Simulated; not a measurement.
Ti$_{5}$Se$_{4}$ in space group I4/m (No. 87; Ti on 2a, Ti on 8h, Se on 8h), the unnamed program at the PBE level (PAW), all energies at zero smearing, with the estimated change up to a 700 eV cutoff added, with one set of potentials and settings (totals compare only within such a set). Cell of 9 atoms (5 Ti, 4 Se): -34384.251 eV.

```csv
element,reference phase,E (eV/atom)
Ti,"P6/mmm, 3 atoms in the cell",-2499.6739
Se,"P3_121, 3 atoms in the cell",-5469.0798
```

Formation energy per atom, worked out: (-34384.251 − 5×(-2499.6739) − 4×(-5469.0798))/9 = -1.062 eV/atom (-103 kJ per mol of atoms), at 0 K, without zero-point energy or fitted corrections.

The workflow started from a Materials Project entry (that database holds measured and hypothetical structures alike); the Crystallography Open Database copy checked does not list it. Whether it is the stable phase at ambient conditions was not checked. The cell was relaxed with PBE under the symmetry of its start; its stability against distortions is not shown here. No spin polarisation was allowed. The references are the lowest solids computed at this level, not always the standard phases.

Potentials: the later of the program's two PAW sets.
